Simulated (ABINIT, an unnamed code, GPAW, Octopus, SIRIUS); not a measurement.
TaSeS: 6 runs at one level of theory

```xyz
3
Lattice="3.4333 0.0000 0.0000 -1.7167 2.9733 0.0000 0.0000 0.0000 6.3999" Properties=species:S:1:pos:R:3 pbc="T T T"
Ta    0.0000    0.0000    0.0678
Se    1.7167    0.9911    4.7610
S     0.0000    1.9822    1.5712
```

The cell comes from a database or a generator and needn't be the stable form of this composition.

Alike in all runs: task single point; functional PBEsol; k mesh 9 × 9 × 4; occupations fermi-dirac, width 0.05 eV; no spin polarisation; no spin-orbit coupling. Pressure is positive in compression and, in plane waves, holds the error of the finite cutoff, which the unnamed code's Pulay term estimates and takes out.

| program and potentials | plane-wave cutoff (eV) | notes | pressure (GPa) | largest force (eV/Å) |
| --- | --- | --- | --- | --- |
| unnamed code, unnamed-code PAW | 420 | potentials made for PBE, which the unnamed code adapts in part; 11.67 valence electrons an atom on average; Pulay term of +0.02 GPa included | -4.38 | 0.425 |
| unnamed code, all-electron LAPW, scalar-relativistic | - | - | -4.33 | 0.420 |
| Octopus, pseudodojo_pbesol (PseudoDojo 0.4, PBEsol) | - | 11.67 valence electrons an atom on average | - | 0.426 |
| SIRIUS, all-electron FP-LAPW, apw+lo standard | - | - | - | 0.413 |
| ABINIT, PseudoDojo NC SR PBEsol v0.4.1 standard | 1170 | 11.67 valence electrons an atom on average | ? | ? |
| GPAW, PAW data sets generated for this functional | 600 | 8.33 valence electrons an atom on average | -4.23 | 0.400 |

**Question.** Estimate from the other rows what the run with ABINIT, PseudoDojo NC SR PBEsol v0.4.1 standard gave.

**Answer.** Pressure -4.37 GPa; largest force 0.421 eV/Å. The other rows, which needn't bracket it: pressure -4.38 to -4.23; largest force 0.400 to 0.426.

Wall-clock times with 3 atoms in the input: PBEsol single point in the unnamed code (2 runs), 5.6 to 29 s each on 1 to 2 threads. They ran on various Arm Neoverse and Intel Xeon processors. The hosts were shared, and the unnamed code was a development build.
